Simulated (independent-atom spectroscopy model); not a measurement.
Model calculation of the refractive index n = 1 − δ + i β from Henke atomic scattering factors, independent atoms; the tables cover 30 eV to 30 keV.

The intended calculation: LiVFeP₂O₈F₂, density 3.163 g/cm³, photon energy 1253.6 eV.

Question: This was typed. What does the program do?

```yaml
formula: LiVFeP2O8F2
density: 3.163   # g/cm3
photon_energy: 1.2536   # eV
```

Answer: It refuses the input: photon energy outside the tables. The energy was typed in keV where eV is read. The sound input gives δ = 3.996e-04 and β = 7.220e-05.
